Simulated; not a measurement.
InGaSbAs:
```cif
data_AsGaInSb
_chemical_formula_sum 'In1 As1 Ga1 Sb1'
_space_group_name_H-M_alt 'P 1'
_space_group_IT_number 1
_cell_length_a 4.29846
_cell_length_b 4.33486
_cell_length_c 6.15701
_cell_angle_alpha 90.000
_cell_angle_beta 90.000
_cell_angle_gamma 90.000
loop_
_space_group_symop_operation_xyz
  'x, y, z'
loop_
_atom_site_label
_atom_site_type_symbol
_atom_site_fract_x
_atom_site_fract_y
_atom_site_fract_z
_atom_site_occupancy
In1 In 0.00000 0.00000 0.98253 1
As1 As 0.00000 0.50000 0.73362 1
Ga1 Ga 0.50000 0.50000 0.51630 1
Sb1 Sb 0.50000 0.00000 0.27052 1
```

Relaxed with r²SCAN.

Task: Which orbitals make up the states near the Fermi level in r²SCAN (plane waves, PAW)?

Result: Within 0.5 eV of the Fermi level: Sb 5p 50 %, As 4p 25 %, In 5p 13 %, Ga 4p 5 %. Projections are on Löwdin-orthogonalised atomic valence shells; empty p or d shells of many metals are not among them.

Task: Tabulate the density of states.

Result: States/eV per cell of 4 atoms, in 0.25 eV bins, energy from the Fermi level.

| E (eV) | total | As 4p | Sb 5p | In 5p |
|---|---|---|---|---|
| -7.85 | 0.00 | 0.00 | 0.00 | 0.00 |
| -7.60 | 0.00 | 0.00 | 0.00 | 0.00 |
| -7.35 | 0.00 | 0.00 | 0.00 | 0.00 |
| -7.10 | 0.11 | 0.03 | 0.02 | 0.00 |
| -6.85 | 0.56 | 0.13 | 0.10 | 0.01 |
| -6.60 | 1.55 | 0.34 | 0.30 | 0.05 |
| -6.35 | 3.35 | 0.72 | 0.68 | 0.14 |
| -6.10 | 1.62 | 0.36 | 0.32 | 0.06 |
| -5.85 | 1.93 | 0.45 | 0.39 | 0.05 |
| -5.60 | 1.37 | 0.31 | 0.28 | 0.05 |
| -5.35 | 1.12 | 0.26 | 0.22 | 0.04 |
| -5.10 | 0.87 | 0.21 | 0.17 | 0.03 |
| -4.85 | 0.67 | 0.17 | 0.12 | 0.02 |
| -4.60 | 0.55 | 0.15 | 0.09 | 0.02 |
| -4.35 | 0.49 | 0.15 | 0.07 | 0.02 |
| -4.10 | 0.45 | 0.16 | 0.05 | 0.02 |
| -3.85 | 0.48 | 0.17 | 0.06 | 0.03 |
| -3.60 | 2.33 | 0.81 | 0.53 | 0.38 |
| -3.35 | 2.80 | 0.91 | 0.72 | 0.45 |
| -3.10 | 2.48 | 0.82 | 0.64 | 0.37 |
| -2.85 | 3.30 | 1.14 | 0.85 | 0.44 |
| -2.60 | 3.49 | 1.25 | 0.92 | 0.47 |
| -2.35 | 3.58 | 1.32 | 0.96 | 0.48 |
| -2.10 | 2.93 | 1.07 | 0.84 | 0.43 |
| -1.85 | 2.41 | 0.80 | 0.81 | 0.39 |
| -1.60 | 2.64 | 0.81 | 1.00 | 0.43 |
| -1.35 | 2.12 | 0.57 | 0.91 | 0.31 |
| -1.10 | 1.75 | 0.45 | 0.79 | 0.26 |
| -0.85 | 1.46 | 0.35 | 0.72 | 0.23 |
| -0.60 | 1.14 | 0.25 | 0.62 | 0.18 |
| -0.35 | 0.39 | 0.11 | 0.21 | 0.05 |
| -0.10 | 0.06 | 0.01 | 0.03 | 0.01 |
| 0.15 | 0.01 | 0.00 | 0.00 | 0.00 |
| 0.40 | 0.06 | 0.01 | 0.01 | 0.01 |
| 0.65 | 0.18 | 0.03 | 0.02 | 0.02 |
| 0.90 | 0.50 | 0.08 | 0.05 | 0.04 |
| 1.15 | 0.80 | 0.14 | 0.07 | 0.07 |
| 1.40 | 1.24 | 0.23 | 0.12 | 0.14 |
| 1.65 | 1.88 | 0.31 | 0.22 | 0.27 |
| 1.90 | 2.90 | 0.45 | 0.40 | 0.44 |
| 2.15 | 3.01 | 0.41 | 0.48 | 0.45 |
| 2.40 | 2.57 | 0.33 | 0.43 | 0.37 |
| 2.65 | 2.80 | 0.38 | 0.44 | 0.42 |
| 2.90 | 1.76 | 0.23 | 0.29 | 0.27 |
| 3.15 | 1.41 | 0.18 | 0.20 | 0.26 |
| 3.40 | 2.15 | 0.26 | 0.26 | 0.47 |
| 3.65 | 2.35 | 0.27 | 0.25 | 0.60 |
| 3.90 | 3.35 | 0.36 | 0.38 | 0.95 |
| 4.15 | 3.56 | 0.38 | 0.44 | 1.19 |
| 4.40 | 2.98 | 0.36 | 0.39 | 0.89 |
| 4.65 | 2.63 | 0.32 | 0.31 | 0.76 |

Space group Pmm2. The start of the workflow was typed in or built on a structure type; neither database checked (COD, Materials Project) lists it. Whether it is the stable phase at ambient conditions was not checked. The cell was relaxed with r²SCAN under the symmetry of its start; its stability against distortions is not shown here. Spin–orbit coupling is left out wherever it is not named.

Potentials: the earlier of the program's two PAW sets. The files were generated under PBE; for other functionals the program regenerates the frozen cores, and for LDA and PBEsol the local potential too.
